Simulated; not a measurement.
### Question
CsCaH3 (cubic perovskite, Pm-3m) is relaxed with the unnamed program at the LDA level (PAW). What lattice parameters of the conventional cell result?

### Answer
a = 4.468 Å.

### Question
Is it a metal or does it have a gap at this level?

### Answer
A gap of 2.67 eV, direct.

The first step of the workflow began from a Materials Project structure, measured or hypothetical; the Crystallography Open Database copy checked does not list it. Whether it is the stable phase at ambient conditions was not checked. Symmetry was held in the LDA relaxation; phonons on a q-mesh show no instability. Scalar-relativistic: spin–orbit coupling is off unless named, which matters more the heavier the elements.

Potentials: the later of the program's two PAW sets.
